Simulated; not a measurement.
# Property card for SiO$_{2}$

SiO$_{2}$ in space group Fd-3m (No. 227; Si on 8a, O on 16c), a = b = c = 7.461 Å, α = β = γ = 90.00°; the cell used has 6 atoms.

Space group Fd-3m (No. 227); conventional cell a = 7.461 Å, b = 7.461 Å, c = 7.461 Å, α = 90.00°, β = 90.00°, γ = 90.00°.

Method: DFT-PBE with PAW potentials. The cell and atoms are relaxed at this level. Other levels are named where they apply.

### Cell and energy

```yaml
volume_per_atom: 17.30 Å³
density: 1.92 g/cm³
Formation energy from the elements (no fitted shifts): -266 kJ/mol of atoms
```

### Electronic structure

```yaml
band_gap: 5.37 eV (smallest direct gap 5.38 eV)
valence_band_maximum: on the Γ–L line, 92 % of the way from Γ
conduction_band_minimum: at Γ
electron_effective_mass: 0.58 mₑ (isotropic)
HSE06 gap on the PBE cell: 7.08 eV
```

### Mechanics

```yaml
Bulk modulus (Birch–Murnaghan fit): 145 GPa
Pressure derivative B′: 4.0
Elastic constants (relaxed ions, GPa): C11 = 184, C12 = 126, C44 = 80.4
mechanical_stability: stable (all eigenvalues of C positive)
hill_bulk_and_shear_moduli: 145 and 53.4 GPa
Young's modulus: 143 GPa
Poisson's ratio: 0.34
debye_temperature_from_the_elastic_constants: 681 K
```

### Dielectric response

```yaml
Electronic dielectric constant ε∞ (DFPT): 2.08
Born charges (a third of the trace): Si +3.50, O -1.75 e
```

### Phonons

```yaml
Highest zone-centre frequency (without LO–TO term): 1171 cm⁻¹
zone_centre_stability: unstable, softest mode 86i cm⁻¹
dynamical_stability_on_the_path: unstable, down to 86i cm⁻¹
```

### Charges

```yaml
bader_charges: Si +3.32, O -1.66 e
```

This is a known high-temperature phase of the composition, computed here at zero pressure and temperature. Symmetry was held in the PBE relaxation. The references are the lowest solids computed at this level, not always the standard phases (solids in place of the gases).

Potentials: the later of the program's two PAW sets.
